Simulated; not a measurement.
Notes on Ca3TlN

```xyz
5
Lattice="5.0023 0.0000 0.0000 0.0000 5.0023 0.0000 0.0000 0.0000 5.0023" Properties=species:S:1:pos:R:3 pbc="T T T"
Tl    2.5012    2.5012    2.5012
N     0.0000    0.0000    0.0000
Ca    0.0000    2.5012    2.5012
Ca    2.5012    0.0000    2.5012
Ca    2.5012    2.5012    0.0000
```

Method: PBE, no spin polarisation; PAW, plane waves to 420 eV, 7×7×7 Γ-centred mesh, fermi-dirac occupations (width 0.1015 eV), atoms fixed.

What does the stress say?

The pressure is 23.0 GPa (compression positive), so with the atoms held at these fractions the cell would first expand.

Give the Bader charges.

Bader charges in e: Ca +1.16, Tl -1.86, N -1.63. In the mean Ca gives up most and Tl takes most.

Is it stable against the elements?

1.72 eV an atom against the elements' usual phases (free molecules for gases, crystals otherwise, with no correction for O₂ or N₂), so at this geometry it isn't bound against them. Relaxing would lower it.

What happens at the Fermi level?

It is a metal, with about 5.1 states/eV a cell as the mean within 0.25 eV of the Fermi level, mostly Tl p (42 %) and N p (31 %).

Describe some of the short contacts.

Tl–Ca at 2.50 Å: least valence density 0.41 e/Å³ and ELF 0.19 there. N–Ca at 3.54 Å: least valence density 0.05 e/Å³ and ELF 0.06 there. Both are smooth PAW fields, read partly inside the augmentation spheres.

Origin: a known structure type with other elements, at an estimated volume, so it need not be a known compound. Caveats: many states at the Fermi level without spin polarisation, so a magnetic state may lie lower; atoms or cell far from equilibrium.

Time and hardware: the run behind this (5 atoms in its input) took 48 s on one thread (processor not recorded). The program was a development build.
